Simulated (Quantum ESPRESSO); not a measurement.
Electric field gradients in SrC2

```xyz
6
Lattice="3.5291 -2.2158 0.0000 3.5291 2.2158 0.0000 -2.3855 0.0000 7.4144" Properties=species:S:1:pos:R:3 pbc="T T T"
Sr     1.7400     1.4233     5.5608
Sr     2.9328    -1.4233     1.8536
C      0.6132    -0.6512     4.1343
C      4.0596     0.6512     3.2801
C      2.8669    -0.6512     6.9872
C      1.8059     0.6512     0.4271
```
The cell comes from the Materials Project (a computed structure). It is SrC2 in C2/c; whether this form has been observed was not checked. Stability against distortions was not tested. Forces on the atoms reach 0.34 eV/Å at this level.

Principal values are ordered |Vxx| ≤ |Vyy| ≤ |Vzz|, η = (Vxx − Vyy)/Vzz, and C_Q = eQVzz/h is given by its size. Cores are frozen. Against all-electron runs on small test molecules, this scheme's |Vzz| missed by +9 % on C. Sr had no test against all-electron runs. Static lattice: thermal averaging is not included.

Quadrupole moments taken as inputs (sizes, barn, from the tables of PySCF and pymatgen): ⁸⁷Sr 0.305.

**Question.** What do the calculations give at each independent site (field gradients by the PAW reconstruction of the field gradient on a scalar-relativistic PBE ground state (a modified build of Quantum ESPRESSO, JTH datasets), 20 Ha, k-mesh 6×6×3 through Γ)?

**Answer.** 
```csv
site,site symmetry,Vzz (10²¹ V/m²),η_Q,∣C_Q∣ (MHz)
"Sr (atoms 1, 2)",2,2.98,0.08,22.0 (⁸⁷Sr)
"C (atoms 3, 4, 5, 6)",1,-7.40,0.01,–
```
